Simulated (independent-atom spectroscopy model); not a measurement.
# X-ray reflectivity of In / MgO

Simulated: specular X-ray reflectivity by Parratt recursion with Névot-Croce roughness and Henke factors; no beam divergence or background; θ is the grazing angle of incidence, not 2θ. Photon energy 8047.8 eV; layers from the top.

| layer | density (g/cm³) | thickness (nm) | roughness of its top (nm) |
| --- | --- | --- | --- |
| In | 6.52 | 2.32 | 0.5 |
| MgO | 3.58 | substrate | 0.4 |

(θ (°), log₁₀ R): (0.100, -0.02), (0.150, -0.04), (0.200, -0.05), (0.250, -0.08), (0.300, -0.72), (0.350, -1.13), (0.400, -1.40), (0.450, -1.60), (0.500, -1.76), (0.550, -1.91), (0.600, -2.04), (0.650, -2.16), (0.700, -2.28), (0.750, -2.39), (0.800, -2.49), (0.850, -2.60), (0.900, -2.71), (0.950, -2.81), (1.000, -2.92), (1.050, -3.03), (1.100, -3.14), (1.150, -3.25), (1.200, -3.36), (1.250, -3.48), (1.300, -3.60), (1.350, -3.72), (1.400, -3.85), (1.450, -3.99), (1.500, -4.13), (1.550, -4.27), (1.600, -4.43), (1.650, -4.59), (1.700, -4.76), (1.750, -4.94), (1.800, -5.13), (1.850, -5.32), (1.900, -5.50), (1.950, -5.66), (2.000, -5.77), (2.050, -5.82), (2.100, -5.83), (2.150, -5.81), (2.200, -5.79), (2.250, -5.77), (2.300, -5.75), (2.350, -5.75), (2.400, -5.75), (2.450, -5.77), (2.500, -5.79), (2.550, -5.82)

The reflectivity stays below one half from 0.3° on. Away from its ends the grid shows 1 minimum deeper than 0.02 in log₁₀ R, and log₁₀ R is -5.8 at 2.55°.
